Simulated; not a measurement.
MgSe (rock salt), relaxed and computed with several functionals (plane waves, PAW). A line through three of them tests whether the bulk modulus follows the volume that each gives.

```tsv
functional	V (Å³/atom)	B₀ by P(V) fit (GPa)
HSE06	20.41	66.2
PBE	20.89	60.6
PBEsol	20.23	?
r²SCAN	20.48	66.2
```

Task: Fit a straight line to ln B₀ against ln V and predict the withheld value.

Result: Least squares on the 3 shown rows: ln B₀ = -4.03 × ln V + (16.354), with a scatter of 1 %. For PBEsol this gives 69.1. The run itself gave 64.7, outside the scatter: PBEsol gives the smallest volume, yet a softer crystal than HSE06 and r²SCAN, so volume alone doesn't set the differences between functionals here.

All cells were relaxed under the symmetry of their starts (and spin orders); stability against distortions was not tested throughout. Scalar-relativistic: spin–orbit coupling is off unless named, which matters more the heavier the elements.

Potentials: the later of the program's two PAW sets.

The program is a plane-wave DFT code.
